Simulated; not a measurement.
The relaxed structure here is a generated cell of Pt: the first start was made by a random draw of sites in a space group, and the end was not matched to a known phase here, so it may be hypothetical. Known forms of Pt include space group No. 225.

One stationary structure of Pt. Computed with r2SCAN (plane waves to 500 eV, PAW, scalar-relativistic).

```xyz
1
Lattice="2.6697 0.0000 0.0000 -1.3348 2.3120 0.0000 0.0000 0.0000 2.6700" Properties=species:S:1:pos:R:3 pbc="T T T"
Pt     0.0000     0.0000     1.3350
```

Task: Determine the symmetry and give the standard cell with its independent sites.

Result: Space group P6/mmm (No. 191); a = 2.670 Å, b = 2.670 Å, c = 2.670 Å, α = 90.00°, β = 90.00°, γ = 120.00°

```tsv
atom	site	symmetry	x	y	z
Pt	1b	6/mmm	0.0000	0.0000	0.5000
```

This is the AFLOW prototype A_hP1_191_a (A_f, as in Sn).

Task: Give the shortest distances between elements (the closest pairs, up to four, under 3.6 Å).

Result: Pt–Pt 2.67 Å.

The volume per atom is 16.48 Å³ and the band gap is zero (metallic). The density of states at the Fermi level is about 1.2 states/eV/atom (0.05 eV Fermi–Dirac broadening, 20×20×17 k-mesh).

No spin polarisation in the result.

The run could not lose the symmetry of its start: the end is stationary, and may be a saddle point rather than a minimum.
